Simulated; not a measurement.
In PBEsol (plane waves, PAW), InSb in the trigonal phase (P3_221; In on 3a, Sb on 3b) relaxes to a = 4.587 Å, c = 10.032 Å. Against the elements it lies at 0.011 eV/atom, with no fitted shifts.

Electronic character: no gap, with almost no states at the Fermi level (zero-gap or semimetallic).

The start of the workflow was typed in or built on a structure type; neither database checked (COD, Materials Project) lists it. It is not the phase usual at ambient conditions (space group No. 216). The PBEsol relaxation kept the symmetry of its start; whether a distortion lowers the energy is not shown. A small band overlap can be real or an error of a semilocal functional. The references are the lowest solids computed at this level, not always the standard phases. Spin–orbit coupling is left out wherever it is not named.

Potentials: the earlier of the program's two PAW sets. The files were generated under PBE; for other functionals the program regenerates the frozen cores, and for LDA and PBEsol the local potential too.
